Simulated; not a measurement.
The relaxed structure here is a generated cell of Si2W: the first start was made by placing the elements on the sites of a structure type, and the end was not matched to a known phase here, so it may be hypothetical. Known forms of Si2W include space group No. 139.

One stationary structure of Si₂W. The numbers are results of r2SCAN (plane waves to 500 eV, PAW, scalar-relativistic), not measurements.

```
CELL_PARAMETERS angstrom
      4.40190     0.00000     0.00000
      0.00000     2.64674     0.00000
      0.00000     0.00000     7.30698
ATOMIC_POSITIONS crystal
  W  0.75000 0.00000 0.72032
  W  0.25000 0.00000 0.27968
  Si 0.75000 0.00000 0.07454
  Si 0.25000 0.50000 0.60547
  Si 0.25000 0.00000 0.92546
  Si 0.75000 0.50000 0.39453
```

Problem. Determine the symmetry and give the standard cell with its independent sites.

Solution. Space group Pmma (No. 51); a = 4.4019 Å, b = 2.6467 Å, c = 7.3070 Å, α = β = γ = 90.00°

| atom | site | symmetry | x | y | z |
|---|---|---|---|---|---|
| W | 2e | mm2 | 0.2500 | 0.0000 | 0.2797 |
| Si | 2e | mm2 | 0.7500 | 0.0000 | 0.0745 |
| Si | 2f | mm2 | 0.2500 | 0.5000 | 0.6055 |

Problem. Give the shortest distances between elements (the closest pairs, up to four, under 3.6 Å).

Solution. Si–Si 2.46 Å; Si–W 2.59 Å; W–W 2.65 Å.

| Item | Result |
|---|---|
| Volume per atom | 14.19 Å³ |
| Band gap | no gap (metallic) |
| Density of states at the Fermi level | about 0.35 states/eV/atom (0.05 eV Fermi–Dirac broadening, 11×17×7 k-mesh) |

No spin polarisation in the result.

The run could not lose the symmetry of its start, so the end can be a saddle point.

It was reached from a disturbed copy of a P6mm (No. 183) cell, against which it lies -0.03 eV/atom.
